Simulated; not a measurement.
N:
```yaml
crystal:
  lattice:
    - [4.43295, 0.00000, 0.00000]
    - [-2.21647, 3.83905, 0.00000]
    - [0.00000, 0.00000, 7.45102]
  atoms:
    - { symbol: N, position: [0.33333, 0.66667, 0.32382] }
    - { symbol: N, position: [0.66667, 0.33333, 0.67618] }
    - { symbol: N, position: [0.66667, 0.33333, 0.82382] }
    - { symbol: N, position: [0.33333, 0.66667, 0.17618] }
```

Relaxed with PBEsol. Special points in fractions of this cell's reciprocal vectors: Γ (0.000, 0.000, 0.000); M (0.500, 0.000, 0.000); K (0.333, 0.333, 0.000); A (0.000, 0.000, 0.500); L (0.500, 0.000, 0.500); H (0.333, 0.333, 0.500).

### Question
List the band energies nearest the valence-band maximum at these points for PBEsol in a plane-wave PAW code.

### Answer
In eV from the valence-band maximum; about four levels below and three above (degenerate sets whole), none deeper than 8.9 eV; points with the same levels are listed once.

```json
[
 {"k": "Γ", "below": "-1.60 -1.60 -0.69 0.00", "above": "7.98 7.98 8.32 8.32"},
 {"k": "M", "below": "-1.71 -1.62 -0.35 -0.14", "above": "7.50 7.77 8.01"},
 {"k": "K", "below": "-1.75 -1.75 -1.68 -0.23 -0.23", "above": "7.44 7.89 7.89"},
 {"k": "A", "below": "-1.63 -1.63 -1.63 -1.63 -0.33 -0.33", "above": "8.14 8.14 8.14 8.14"},
 {"k": "L", "below": "-1.67 -1.67 -0.26 -0.26", "above": "7.76 7.76 8.06 8.06"},
 {"k": "H", "below": "-1.73 -1.73 -0.25 -0.25", "above": "7.84 7.84 7.91 7.91"}
]
```

Space group P6_3/mmc. The first step of the workflow began from a Materials Project structure, measured or hypothetical; the Crystallography Open Database copy checked does not list it. It is not the usual solid phase (space group No. 205). The cell was relaxed with PBEsol under the symmetry of its start; its stability against distortions is not shown here. The substance is a gas or liquid at ambient conditions. A crystal of weakly bound molecules computed without a dispersion correction: the cell and the soft elastic constants depend strongly on that.

Potentials: the later of the program's two PAW sets.
